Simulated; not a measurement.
**Mo2W and its competing phases**

All numbers below come from an electronic-structure code, DFT PBE, scalar-relativistic, plane waves, PAW. All cells share a 420 eV cutoff and Γ-centred k meshes spaced about 0.3 Å⁻¹ or finer (0.25 for metals, 2π included). No spin polarisation.

Formation energies are uncorrected and refer to the elements' standard structures at the same level.

These are static total energies at zero pressure. For metals, differences of a few meV/atom aren't resolved. Spin–orbit coupling, which can matter for W, is left out.

The competitors are the elements and 1 reference phase of this chemical system (from databases or known types: MoW), relaxed at the same level; other known phases may be missing.

The candidate was reached from: a cell proposed by chemical analogy.

```cif
data_structure
_symmetry_space_group_name_H-M 'I4/mmm'
_symmetry_Int_Tables_number 139
_cell_length_a 3.1680
_cell_length_b 3.1680
_cell_length_c 9.5078
_cell_angle_alpha 90.000
_cell_angle_beta 90.000
_cell_angle_gamma 90.000
_cell_volume 95.42
loop_
_atom_site_label
_atom_site_type_symbol
_atom_site_symmetry_multiplicity
_atom_site_Wyckoff_symbol
_atom_site_fract_x
_atom_site_fract_y
_atom_site_fract_z
_atom_site_occupancy
Mo1 Mo 4 e 0.00000 0.00000 0.33331 1
W1 W 2 a 0.00000 0.00000 0.00000 1
```

The lowest competing mixture at this composition:

```tsv
phase	space group	source	share of atoms	ΔE_f (eV/atom)
Mo	-	element	0.3333	0.000
MoW	Cmmm (No. 65)	Materials Project	0.6667	-0.002
```

Problem. What are the hull's energy here, the candidate's formation energy and its margin?

Solution. The hull lies at -0.001 eV/atom, the weighted sum of the last column. The candidate has -0.003 eV/atom, which is level with it within the noise. The candidate matches no cell in the subsets of the Crystallography Open Database and the Materials Project at hand. It has the MoSi2 (C11b) type.
